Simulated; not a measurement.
Task: Each is relaxed and computed with plane-wave PAW PBEsol. Which is the only one that PBEsol makes a metal?
A. CaZn2Sb2, P-3m1 (Ca on 1a, Zn on 2d, Sb on 2d)
B. Mg2ZnO3, P-3m1 (Mg on 2d, Zn on 1a, O on 2d, O on 1b)
C. Ca3SbN, anti-perovskite
D. MgZn2O3, P-3m1 (Mg on 1a, Zn on 2d, O on 2d, O on 1b)

Result: A, CaZn2Sb2, P-3m1 (Ca on 1a, Zn on 2d, Sb on 2d). CaZn2Sb2: metal in PBEsol (semilocal functionals underestimate gaps; this charge-balanced Zintl phase is known as a narrow-gap semiconductor); Ca3SbN: gap 0.33 eV (direct); MgZn2O3: gap 1.88 eV (direct); Mg2ZnO3: gap 3.06 eV (indirect). Standing as an ambient phase not checked: CaZn2Sb2, P-3m1 (Ca on 1a, Zn on 2d, Sb on 2d); Ca3SbN, anti-perovskite; MgZn2O3, P-3m1 (Mg on 1a, Zn on 2d, O on 2d, O on 1b); Mg2ZnO3, P-3m1 (Mg on 2d, Zn on 1a, O on 2d, O on 1b). Perhaps ordered models of mixed-site phases: MgZn2O3, P-3m1 (Mg on 1a, Zn on 2d, O on 2d, O on 1b); Mg2ZnO3, P-3m1 (Mg on 2d, Zn on 1a, O on 2d, O on 1b). All cells were relaxed under the symmetry of their starts (and spin orders); stability against distortions was not tested throughout. Spin–orbit coupling is left out wherever it is not named.

Potentials: the later of the program's two PAW sets.
